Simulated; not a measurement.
# Tl3Ag: distorted cells

Theory: DFT PBE, scalar-relativistic, plane waves, PAW.

Cutoff 420 eV; k points 10×10×10 on the computed 4-atom cell (Γ-centred); Gaussian smearing, width 0.10 eV; no spin polarisation.

Reference cell:

```
Tl Ag
1.0
     4.81010    0.00000    0.00000
     0.00000    4.81010    0.00000
     0.00000    0.00000    4.81010
Tl Ag
3 1
Direct
  0.00000 0.50000 0.50000
  0.50000 0.00000 0.50000
  0.50000 0.50000 0.00000
  0.00000 0.00000 0.00000
```

Each variant moves atoms of this cell by the vectors given, if any (Å), and then applies a symmetric strain (tensor components, Cartesian axes). The reference cell isn't relaxed at this level. Energies are per atom at zero smearing, counted from the lowest variant. Pressure is positive in compression.

1. strain (xx yy zz yz xz xy, %) -0.15 -0.15 -0.15 0.00 0.00 0.00
2. strain (xx yy zz yz xz xy, %) -3.31 -3.31 -3.31 0.00 0.00 0.00
3. strain (xx yy zz yz xz xy, %) -0.55 -0.55 -0.55 0.00 0.00 0.00

```
result  ΔE (meV/atom) P (GPa)
     A            0.4     0.40
     B           28.0     3.90
     C            0.0     0.02
```

(1) Which variant gave which result?

Spin–orbit coupling is left out, which can shift energies with elements as heavy as these.

Answers

(1) A is 3, B is 2, C is 1. The pressure falls as the cell grows: from the smallest volume to the largest the variants are 2, 3, 1.

Cost: 3 timed runs behind this (PBE single point; inputs of 4 atoms) took 9.1 to 11 s of wall time each, on one thread (processor not recorded). Launch command: `dft run input.yaml --threads 1 --pin off --max-ram 1331MiB --backend cpu --events-out ev --progress --plain --runs-dir out`. The program was a development build.
